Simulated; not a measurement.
Here is the system:

VO2 (space group I4/mmm)

```xyz
12
Lattice="-4.1697 4.1697 1.8829 4.1697 -4.1697 1.8829 4.1697 4.1697 -1.8829" Properties=species:S:1:pos:R:3 pbc="T T T"
V      0.0000     5.8668     0.0000
V      0.0000     2.4725     0.0000
V      2.4725     0.0000     0.0000
V      5.8668     0.0000     0.0000
O      0.0000     2.8883     1.8829
O      4.1697     1.2813     0.0000
O      1.2813     4.1697     0.0000
O      2.8883     0.0000     1.8829
O      2.8564    -2.8564     1.8829
O     -2.8564     2.8564     1.8829
O      2.8564     2.8564     1.8829
O      1.3133     1.3133     0.0000
```

Equation-of-state scan: isotropic scaling of the cell above, V₀ being its volume. The atoms relax within the cell's symmetry.

Computed with PBEsol (plane waves to 420 eV, PAW, scalar-relativistic). k mesh 11×11×11 (Γ-centred), Fermi-Dirac smearing 0.05 eV. E stands for the smeared free energy. Compression counts positive. The magnetic moment is lost under strong compression: the cell is non-magnetic at V/V₀ = 0.840 to 0.893 and ferromagnetic at 0.920 and at V₀. The points thus don't all belong to one state, and nothing is fitted. Relaxed VO2 ends ferromagnetic. This structure of VO2 comes from the Materials Project and wasn't matched to a measured cell, so whether it has been observed is unchecked; the measured ambient cells at hand have space group No. 14. VO2 is run spin-polarised and with no Hubbard U. VO2 was relaxed with its symmetry unable to fall. Antiferromagnetic orders were not tried. The zero of ΔE is the relaxed starting cell.

The scan covers V/V₀ from 0.840 to 1.160 in 13 points.

Problem. What is ΔE at V/V₀ = 0.840?

Solution. 230 meV/atom.

Problem. What is ΔE at V/V₀ = 1.160?

Solution. 139 meV/atom.

Problem. What pressure does the cell carry at V/V₀ = 0.840?

Solution. 49.4 GPa.

(A scan under strain: stresses follow from slopes of the energy per volume, elastic moduli from its curvatures.)
